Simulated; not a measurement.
Pb:
```
CELL_PARAMETERS angstrom
      0.00000     2.46746     2.46746
      2.46746     0.00000     2.46746
      2.46746     2.46746     0.00000
ATOMIC_POSITIONS crystal
  Pb 0.00000 0.00000 0.00000
```

Relaxed with PBEsol. Special points in fractions of this cell's reciprocal vectors: Γ (0.000, 0.000, 0.000); X (0.500, 0.000, 0.500); U (0.625, 0.250, 0.625); K (0.375, 0.375, 0.750); L (0.500, 0.500, 0.500); W (0.500, 0.250, 0.750).

List the band energies nearest the Fermi level at these points for DFT-PBEsol with PAW potentials.

In eV from the Fermi level; about four levels below and three above (degenerate sets whole), none deeper than 8.9 eV; … stands for higher levels left out; points with the same levels are listed once.

| k | below | above |
|---|---|---|
| Γ | – | 7.46 7.46 7.46 |
| X | -6.74 -3.35 | 2.02 2.02 … |
| U | -6.83 -2.35 -1.29 | 2.96 … |
| L | -8.18 -4.30 | 5.59 5.59 … |
| W | -6.64 -1.43 -1.43 | 0.21 … |

Space group Fm-3m (fcc (Cu type)). Symmetry was held in the PBEsol relaxation. Scalar-relativistic: spin–orbit coupling is off unless named, which matters more the heavier the elements.

Potentials: the earlier of the program's two PAW sets. The files were generated under PBE; for other functionals the program regenerates the frozen cores, and for LDA and PBEsol the local potential too.
